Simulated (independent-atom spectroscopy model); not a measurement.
# X-ray reflectivity of WO₃ / Si₃N₄ / MgF₂ / Si

Calculated: specular X-ray reflectivity by Parratt recursion with Névot-Croce roughness and Henke factors; no beam divergence or background; θ is the grazing angle of incidence, not 2θ. Photon energy 8047.8 eV; layers from the top.

```
layer  density (g/cm³)  thickness (nm)  roughness of its top (nm)
  WO₃             6.47            4.52                       0.58
Si₃N₄             2.74            4.89                       0.22
 MgF₂             2.97            6.12                        0.4
   Si             2.33       substrate                        0.4
```

```tsv
θ (°)	log₁₀ R
0.1	-0.02
0.15	-0.03
0.2	-0.05
0.25	-0.24
0.3	-0.61
0.35	-0.96
0.4	-1.11
0.45	-1.21
0.5	-1.37
0.55	-1.59
0.6	-1.84
0.65	-2.05
0.7	-2.22
0.75	-2.39
0.8	-2.63
0.85	-2.97
0.9	-3.40
0.95	-3.74
1	-3.91
1.05	-4.12
1.1	-4.40
1.15	-4.23
1.2	-3.90
1.25	-3.73
1.3	-3.69
1.35	-3.74
1.4	-3.83
1.45	-3.89
1.5	-3.91
1.55	-3.95
1.6	-4.05
1.65	-4.23
1.7	-4.47
1.75	-4.74
1.8	-4.97
1.85	-5.16
1.9	-5.39
1.95	-5.70
2	-5.82
2.05	-5.63
```

The reflectivity stays below one half from 0.3° on. Away from its ends the grid shows 2 minima deeper than 0.02 in log₁₀ R, and log₁₀ R is -5.6 at 2.05°.
